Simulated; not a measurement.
NaI (rock salt, Fm-3m) at seven volumes, DFT-r²SCAN with PAW potentials, scaled uniformly. One row is withheld.

```csv
V (Å³/atom),P (GPa),gap on the k-mesh (eV)
30.677,2.03,4.76
31.688,?,?
32.700,0.56,4.54
33.711,0.00,4.45
34.722,-0.47,4.36
35.734,-0.87,4.28
36.745,-1.20,4.20
```

Task: Fit the shown pressures and predict the withheld one.

Result: P = (3/2)B₀(x^(7/2) − x^(5/2))[1 + (3/4)(B′ − 4)(x − 1)] with x = (V₀/V)^(2/3). Least squares on the six rows gives V₀ = 33.710 Å³/atom, B₀ = 17.1 GPa, B′ = 4.83. At V = 31.688, x = 1.0421 and P = 1.23 GPa. The run itself gave 1.23 GPa.

Task: Do the same for the gap.

Result: A parabola in y = ln(V/V₀) gives E_g = 4.45 + (-3.1)y + (2)y² eV; at y = -0.0619 that is 4.65 eV. The run gave 4.65 eV.

The cell was relaxed with r²SCAN under the symmetry of its start; phonons on a q-mesh show no instability. Spin–orbit coupling is left out wherever it is not named.

Potentials: the later of the program's two PAW sets.
